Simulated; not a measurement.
Fe2OSTe:
```xyz
5
Lattice="3.8072 0.0000 0.0000 0.0000 3.8072 0.0000 0.0000 0.0000 33.0000" Properties=species:S:1:pos:R:3 pbc="T T F"
O      0.0000     0.0000    16.1547
Fe     1.9036     0.0000    16.2626
Fe     0.0000     1.9036    16.2626
Te     1.9036     1.9036    18.1650
S      1.9036     1.9036    14.8350
```
The run is spin-polarised.
Free-standing layer in the xy plane with vacuum along z and no interaction between images.

Relaxed with PBE.

Task: All from plane-wave PAW PBE, unless another level is named. Give the magnetic order.

Result: ferromagnetic.

Task: And the net moment?

Result: 0.86 μB per atom.

Space group P4mm (V2Se2O-type). The layer was typed in or built on a layer type; whether it exists free-standing was not checked. Symmetry was held in the PBE relaxation; its stability against distortions is not shown here. The final state is ferromagnetic, chosen from 3 collinear starts compared on coarse meshes (ties went to the first, and starts can fall back to one state), not a proven ground state. No Hubbard U is applied. Spin–orbit coupling is left out wherever it is not named.

Potentials: the later of the program's two PAW sets.
